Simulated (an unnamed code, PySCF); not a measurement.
C2H6O2 (SMILES OCCO): properties at several levels of theory

```
quantity                         value                                                                             level  conditions
----------------------  --------------  --------------------------------------------------------------------------------  ----------
highest occupied level        -6.03 eV                                                              PBE/def2-TZVP, PySCF         [1]
highest occupied level        -6.04 eV                                                              PBE/def2-TZVP, PySCF         [2]
highest occupied level        -6.39 eV                                                           r2SCAN/def2-TZVP, PySCF         [2]
highest occupied level        -6.38 eV                                                           r2SCAN/def2-TZVP, PySCF         [1]
orbital gap                    5.93 eV                                                              PBE/def2-TZVP, PySCF         [1]
orbital gap                    5.93 eV                                                              PBE/def2-TZVP, PySCF         [2]
orbital gap                    7.08 eV                                                           r2SCAN/def2-TZVP, PySCF         [1]
orbital gap                    7.07 eV                                                           r2SCAN/def2-TZVP, PySCF         [2]
atomisation energy      911.5 kcal/mol  CCSD(T)/CBS(cc-pVTZ,cc-pVQZ) + [CCSDT(Q) - CCSD(T)]/cc-pVDZ + core + X2C, unnamed        [3]
```

[1] gas phase, geometry PBE0-D3(BJ)/def2-SVP. [2] gas phase, geometry B3LYP-D3(BJ)/def2-SVP. [3] electronic, to ground-state atoms. No spin-orbit coupling.

Each value carries the errors of the level beside it; levels differ from row to row.

The unnamed code is a first-principles code.
